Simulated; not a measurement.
Cd4TeSe3:
```cif
data_Cd4Se3Te
_chemical_formula_sum 'Cd4 Te1 Se3'
_space_group_name_H-M_alt 'Pmm2'
_space_group_IT_number 25
_space_group_name_Hall 'P 2 -2'
_cell_length_a 4.41776
_cell_length_b 8.83636
_cell_length_c 6.21789
_cell_angle_alpha 90.000
_cell_angle_beta 90.000
_cell_angle_gamma 90.000
loop_
_atom_site_label
_atom_site_type_symbol
_atom_site_symmetry_multiplicity
_atom_site_Wyckoff_symbol
_atom_site_fract_x
_atom_site_fract_y
_atom_site_fract_z
_atom_site_occupancy
Cd1 Cd 2 g 0.00000 0.23837 0.00903 1
Cd2 Cd 1 c 0.50000 0.00000 0.50900 1
Cd3 Cd 1 d 0.50000 0.50000 0.47230 1
Te1 Te 1 b 0.00000 0.50000 0.75064 1
Se1 Se 2 h 0.50000 0.24177 0.25029 1
Se2 Se 1 a 0.00000 0.00000 0.74942 1
```

Relaxed at zero pressure with r²SCAN (plane waves, PAW).

Q: The volume is raised by 3 % and shape and atoms relax at that volume. What pressure results, and how do the axes share the change?

A: -1.3 GPa; a 1.0 %, b 1.0 %, c 1.0 %; the energy rises by 4 meV/atom.

Q: The gap sampled on the k-mesh is 0.85 eV before. And after?

A: 0.79 eV.

Q: Give the new structure.

A: 
Space group Pmm2 (No. 25); a = 4.4604 Å, b = 8.9217 Å, c = 6.2825 Å, α = 90.00°, β = 90.00°, γ = 90.00°

```csv
atom,site,symmetry,x,y,z
Cd,2g,m..,0.0000,0.2383,0.0088
Cd,1c,mm2,0.5000,0.0000,0.5083
Cd,1d,mm2,0.5000,0.5000,0.4734
Te,1b,mm2,0.0000,0.5000,0.7506
Se,2h,m..,0.5000,0.2421,0.2502
Se,1a,mm2,0.0000,0.0000,0.7496
```

The phase is kept; no other phase was compared at this pressure.

The first step of the workflow began from a Materials Project structure, measured or hypothetical; the Crystallography Open Database copy checked does not list it. Whether it is the stable phase at ambient conditions was not checked. The r²SCAN relaxation kept the symmetry of its start; whether a distortion lowers the energy is not shown. Scalar-relativistic: spin–orbit coupling is off unless named, which matters more the heavier the elements.

Potentials: the later of the program's two PAW sets.
